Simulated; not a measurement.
Input:

CeO₂:
```xyz
3
Lattice="0.0000 2.6793 2.6793 2.6793 0.0000 2.6793 2.6793 2.6793 0.0000" Properties=species:S:1:pos:R:3 pbc="T T T"
Ce     0.0000     0.0000     0.0000
O      1.3397     1.3397     1.3397
O      4.0190     4.0190     4.0190
```

This is the LDA-relaxed structure.

Task: All from LDA in a plane-wave PAW code, unless another level is named. Estimate the electron effective mass.

Result: 1.2, 10, 10 mₑ (principal values).

Task: Give the band gap.

Result: 2.02 eV (indirect).

Task: And the formation energy from the elements (no fitted shifts)?

Result: -3.58 eV/atom.

Task: Give the conduction-band minimum.

Result: at L (4 equivalent valleys).

Space group Fm-3m (fluorite). The cell was relaxed with LDA under the symmetry of its start; phonons on a q-mesh show no instability. No spin polarisation was allowed. The 4f shell is in the valence. No Hubbard U is applied. The references are the lowest solids computed at this level, not always the standard phases (solids in place of the gases). Scalar-relativistic: spin–orbit coupling is off unless named, which matters more the heavier the elements.

Potentials: the later of the program's two PAW sets.
